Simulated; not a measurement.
BaTiB2O6:
```yaml
crystal:
  lattice:
    - [2.51929, 1.45451, 5.47231]
    - [-2.51929, 1.45451, 5.47231]
    - [0.00000, -2.90902, 5.47231]
  atoms:
    - { symbol: Ba, position: [0.00000, 0.00000, 0.00000] }
    - { symbol: Ti, position: [0.50000, 0.50000, 0.50000] }
    - { symbol: B, position: [0.23390, 0.23390, 0.23390] }
    - { symbol: B, position: [0.76610, 0.76610, 0.76610] }
    - { symbol: O, position: [0.34670, 0.43646, 0.92734] }
    - { symbol: O, position: [0.65330, 0.56354, 0.07266] }
    - { symbol: O, position: [0.92734, 0.34670, 0.43646] }
    - { symbol: O, position: [0.07266, 0.65330, 0.56354] }
    - { symbol: O, position: [0.43646, 0.92734, 0.34670] }
    - { symbol: O, position: [0.56354, 0.07266, 0.65330] }
```

Relaxed with r²SCAN. Special points in fractions of this cell's reciprocal vectors: Γ (0.000, 0.000, 0.000); T (0.500, 0.500, 0.500); H2 (0.786, 0.214, 0.500); H0 (0.500, -0.214, 0.214); L (0.500, 0.000, 0.000); S0 (0.357, -0.357, 0.000); S2 (0.643, 0.000, 0.357); F (0.500, 0.000, 0.500).

**Question.** List the band energies nearest the valence-band maximum at these points for DFT-r²SCAN with PAW potentials.

**Answer.** In eV from the valence-band maximum; about four levels below and three above (degenerate sets whole), none deeper than 8.9 eV; points with the same levels are listed once.

```
k                     below           above
--  -----------------------  --------------
Γ   -0.97 -0.97 -0.30 -0.07  2.91 3.21 3.21
T    -0.78 -0.78 -0.38 0.00  2.93 3.28 3.28
H2  -1.62 -1.10 -0.82 -0.68  3.39 3.49 3.64
L   -1.49 -1.28 -0.66 -0.63  3.17 3.60 3.69
S0  -1.52 -1.06 -0.86 -0.72  3.42 3.50 3.62
F   -1.35 -1.14 -0.66 -0.45  3.19 3.43 3.64
```

Space group R-3. The workflow started from a Materials Project entry (that database holds measured and hypothetical structures alike); the Crystallography Open Database files this formula in space group No. 148, but the cells were not matched. Its standing as an ambient phase is unchecked. Symmetry was held in the r²SCAN relaxation; whether a distortion lowers the energy is not shown. No spin polarisation was allowed. Scalar-relativistic: spin–orbit coupling is off unless named, which matters more the heavier the elements.

Potentials: the later of the program's two PAW sets.
